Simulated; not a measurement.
The relaxed structure here is a generated cell of NbN: the first start was made by placing the elements on the sites of a structure type, and the end was not matched to a known phase here, so it may be hypothetical. Known forms of NbN include space group No. 225.

The end point of a relaxation of NbN. Space group P6/mmm (No. 191). These are PBEsol (plane waves to 420 eV, PAW, scalar-relativistic) values and carry that method's errors.

```cif
data_N3Nb3
_chemical_formula_sum 'Nb3 N3'
_space_group_name_H-M_alt 'P 1'
_space_group_IT_number 1
_cell_length_a 5.21633
_cell_length_b 5.21633
_cell_length_c 3.15718
_cell_angle_alpha 90.000
_cell_angle_beta 90.000
_cell_angle_gamma 120.000
loop_
_space_group_symop_operation_xyz
  'x, y, z'
loop_
_atom_site_label
_atom_site_type_symbol
_atom_site_fract_x
_atom_site_fract_y
_atom_site_fract_z
_atom_site_occupancy
Nb1 Nb 0.50000 0.00000 0.00000 1
Nb2 Nb 0.50000 0.50000 0.00000 1
Nb3 Nb 0.00000 0.50000 0.00000 1
N1 N 0.00000 0.00000 0.00000 1
N2 N 0.33333 0.66667 0.50000 1
N3 N 0.66667 0.33333 0.50000 1
```

* **Volume per atom**: 12.40 Å³
* **Density**: 7.16 g/cm³
* **Band gap**: zero (metallic)
* **Density of states at the Fermi level**: about 0.71 states/eV/atom (0.05 eV Fermi–Dirac broadening, 10×10×15 k-mesh)
* **Shortest distances**: N–Nb 2.18 Å; Nb–Nb 2.61 Å; N–N 3.01 Å
* **k-mesh**: 10×10×15

No spin polarisation in the result.

The run could not lose the symmetry of its start: the end is stationary, and may be a saddle point rather than a minimum.

All atoms sit on sites fixed by symmetry, so only the cell could relax.
